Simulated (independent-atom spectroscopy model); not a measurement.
# Electron backscattering and penetration of Pr₃NiGe₂

Material: Pr₃NiGe₂, density 6.865 g/cm³ (from a DFT-relaxed cell). Monte Carlo simulation with 6000 electron tracks, free-atom Dirac elastic cross sections and the Joy-Luo stopping power; no straggling, secondaries or channelling.

Beam tilt 30° from the normal.

```csv
beam (keV),backscatter coefficient,mean exit energy / beam energy,depth holding 99 % of tracks (nm),median deposition depth (nm),radius holding 90 % of exits (nm)
7,0.43,0.74,260,71,140
10,0.44,0.74,440,120,240
30,0.44,0.76,2600,750,1400
```

Run: 1.8 s of CPU time on 1 thread of Intel(R) Xeon(R) Processor @ 2.60GHz (shared host), peak memory 0.87 GiB.
